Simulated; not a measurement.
# How the vibrations of ZrS change with volume

Theory: DFT LDA, scalar-relativistic, plane waves, PAW. Settings: 420 eV plane-wave cutoff, Γ-centred 14×14×14 mesh, Fermi-Dirac smearing of 0.15 eV. No spin polarisation. Phonons by linear response, acoustic sum rule imposed.

Equilibrium structure at this level:
```cif
data_structure
_symmetry_space_group_name_H-M 'Fm-3m'
_symmetry_Int_Tables_number 225
_cell_length_a 5.1365
_cell_length_b 5.1365
_cell_length_c 5.1365
_cell_angle_alpha 90.000
_cell_angle_beta 90.000
_cell_angle_gamma 90.000
_cell_volume 135.52
loop_
_atom_site_label
_atom_site_type_symbol
_atom_site_symmetry_multiplicity
_atom_site_Wyckoff_symbol
_atom_site_fract_x
_atom_site_fract_y
_atom_site_fract_z
_atom_site_occupancy
Zr1 Zr 4 a 0.00000 0.00000 0.00000 1
S1 S 4 b 0.50000 0.00000 0.00000 1
```

In a metal, frequencies depend on the k mesh and the smearing, soft modes most. A semilocal functional can close a gap that the real compound has.

Cells at 0.98 and 1.02 times the equilibrium volume were relaxed in shape and atoms as far as symmetry leaves them free; γ = −d ln ν / d ln V, modes matched by rank.

(1) Give the optical frequencies at Γ (cm⁻¹) at the three volumes and the mode Grüneisen parameters.

(2) What pressures hold the two strained cells, and what bulk modulus follows?

Answers

(1)
```csv
0.98 V,V,1.02 V,γ,degeneracy
286,271,256,2.73,3
```

(2) 3.27 GPa at 0.98 V and -2.93 GPa at 1.02 V, so B = −dP/d ln V ≈ 155 GPa.

Wall time of the runs, where recorded: LDA single point (2 runs, 2 atoms), 2.7 s each; LDA cell relaxation (2 atoms), 7.2 s; LDA phonon run (3 runs), 16 to 35 s each. They ran on one thread of various Arm Neoverse and Intel Xeon processors. The times give a sense of scale, and aren't a controlled comparison. The hosts were shared with other jobs. The program was a development build.
